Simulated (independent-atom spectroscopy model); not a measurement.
Microprobe k-ratios of Nd₂MgNi₂

Material: Nd₂MgNi₂, density 6.609 g/cm³ (from a DFT-relaxed cell). Simulated microprobe data: single-scattering Monte Carlo (8000 tracks, Dirac elastic cross sections, Joy-Luo stopping), k-ratios against notional pure-element standards, absorption on the way out, no fluorescence or Coster-Kronig feeding. H to Be give no line.

Beam 15 keV at normal incidence, take-off angle 40°.

```
 line  mass share (%)  k-ratio  k / mass fraction  escaping fraction  mean depth (nm)
Nd Lα            67.1    0.621               0.93               0.95              210
Mg Kα             5.7   0.0247               0.44               0.30              270
Ni Kα            27.3    0.297               1.09               0.94              180
```

Run: 0.78 s of CPU time on 1 thread of Intel(R) Xeon(R) Processor @ 2.60GHz (shared host), peak memory 0.87 GiB. The time includes the standards where they had not yet been cached.
